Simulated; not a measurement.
**All-electron card of ThSb**

```
CELL_PARAMETERS angstrom
0.00000 3.18918 3.18918
3.18918 0.00000 3.18918
3.18918 3.18918 0.00000
ATOMIC_POSITIONS crystal
Th 0.50000 0.50000 0.50000
Sb 0.00000 0.00000 0.00000
```

Atoms are numbered in the order listed.

Conventional cell: a = 6.378 Å, b = 6.378 Å, c = 6.378 Å, α = 90.00°, β = 90.00°, γ = 90.00°. Around Th (atom 1) lie 6 Sb at 3.19 Å. Sb (atom 2) is surrounded by 6 Th at 3.19 Å.

The cell is the one relaxed in the Materials Project (mp-1751), not relaxed further here; entries there can be hypothetical.

Spin–orbit coupling is left out, though it moves levels of the heavy atoms by tenths of an eV or more.

All numbers are computed: DFT, LDA, all-electron LAPW, scalar-relativistic; DFT, LDA, PAW with the program's default frozen-core files, scalar-relativistic.

For LAPW: a Γ-centred 10×10×10 k mesh, Fermi–Dirac smearing of 0.03 eV, basis error target 1 meV/atom, no spin polarisation. PAW takes a cutoff of 420 eV at this cell (files made with PBE, cores remade for this functional). The runs share mesh, smearing and spin set-up. Values come from LAPW unless marked.

```yaml
Density_of_states_at_the_Fermi_level_0.2_eV_bin: 1.69 states/eV per cell
Löwdin_charges_with_0.04_e_of_the_cell_spilling_out_of_the_atomic_basis_so_their_sizes_and_signs_hang_on_that_basis: Th1 0.20, Sb2 -0.16 e
Volume_per_atom: 32.44 Å³
```

**Question.** Predict this quantity. Bader charges (from the PAW run).

**Answer.** Th1 +1.52, Sb2 -1.52 e.

**Question.** Band gap: what does the calculation give?

**Answer.** none: with an odd electron count and no spin polarisation the bands can't all be full, a metal in this set-up (spin order or a larger cell could open a gap).

**Question.** Predict this quantity. Pressure at this cell.

**Answer.** -4.55 GPa.

Timing: of two timed runs behind this (inputs of 2 atoms), the shorter took 11 s of wall time and the longer 15 s, on one thread (processor not recorded). The program was a development build.
